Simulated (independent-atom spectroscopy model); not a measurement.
## NaSrP₃O₉: electron backscattering and penetration

Material: NaSrP₃O₉, density 3.012 g/cm³ (from a DFT-relaxed cell). Monte Carlo simulation with 6000 electron tracks, free-atom Dirac elastic cross sections and the Joy-Luo stopping power; no straggling, secondaries or channelling.

Beam tilt 45° from the normal.

```
beam (keV)  backscatter coefficient  mean exit energy / beam energy  depth holding 99 % of tracks (nm)  median deposition depth (nm)  radius holding 90 % of exits (nm)
         5                     0.29                            0.66                                270                            79                                180
        20                     0.29                            0.68                               2800                           850                               1900
        50                     0.31                            0.68                              13000                          4000                               9200
```

Run: 1.8 s of CPU time on 1 thread of Intel(R) Xeon(R) Processor @ 2.60GHz (shared host), peak memory 0.87 GiB.
